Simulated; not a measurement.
Li$_{2}$S:
```
CELL_PARAMETERS angstrom
      0.00000     2.78365     2.78365
      2.78365     0.00000     2.78365
      2.78365     2.78365     0.00000
ATOMIC_POSITIONS crystal
  Li 0.25000 0.25000 0.25000
  Li 0.75000 0.75000 0.75000
  S  0.00000 0.00000 0.00000
```

Tensor components refer to the Cartesian frame of this cell.

Q: Give the high-frequency dielectric tensor and the Born effective charge tensors of the independent atoms from DFPT, DFT-LDA with PAW potentials.

A: 
ε∞:
```
4.01  0.00  0.00
0.00  4.01  0.00
0.00  0.00  4.01
```
Z* of atom 1 (Li), rows: field, columns: displacement, in e:
```
0.91  0.00  0.00
0.00  0.91  0.00
0.00  0.00  0.91
```
Z* of atom 3 (S), rows: field, columns: displacement, in e:
```
-1.83   0.00   0.00
 0.00  -1.83   0.00
 0.00   0.00  -1.83
```

Space group Fm-3m (anti-fluorite). The cell was relaxed with LDA under the symmetry of its start.

Potentials: the later of the program's two PAW sets.
